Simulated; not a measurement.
TiN (rock salt)

```cif
data_NTi
_chemical_formula_sum 'Ti1 N1'
_space_group_name_H-M_alt 'P 1'
_space_group_IT_number 1
_cell_length_a 3.00308
_cell_length_b 3.00308
_cell_length_c 3.00308
_cell_angle_alpha 60.000
_cell_angle_beta 60.000
_cell_angle_gamma 60.000
loop_
_space_group_symop_operation_xyz
  'x, y, z'
loop_
_atom_site_label
_atom_site_type_symbol
_atom_site_fract_x
_atom_site_fract_y
_atom_site_fract_z
_atom_site_occupancy
Ti1 Ti 0.00000 0.00000 0.00000 1
N1 N 0.50000 0.50000 0.50000 1
```

E(V) scan at fixed shape, V₀ the volume above. Symmetry pins the atoms to their sites.

Level of theory: PBE (plane waves to 420 eV, PAW, scalar-relativistic). k mesh 19×19×19 (Γ-centred), Fermi-Dirac smearing 0.05 eV. Energies are smeared free energies. The relaxation of TiN began in Pnma and ended in this group. TiN is run without spin polarisation. TiN was relaxed with its symmetry unable to fall. The zero of ΔE is the relaxed starting cell.

```
V/V₀   ΔE (eV/atom)
-----  ------------
0.840           [?]
0.880         0.149
0.920         0.061
0.960         0.014
1.000         0.000
1.040         0.012
1.080           [?]
1.120         0.098
1.160         0.163
```

### Question
Fill in the missing entries.

### Answer

- 0.840, ΔE (eV/atom): 0.287
- 1.080, ΔE (eV/atom): 0.046

(Under strain, the slope of the energy per volume gives the stress and its curvature an elastic modulus.)
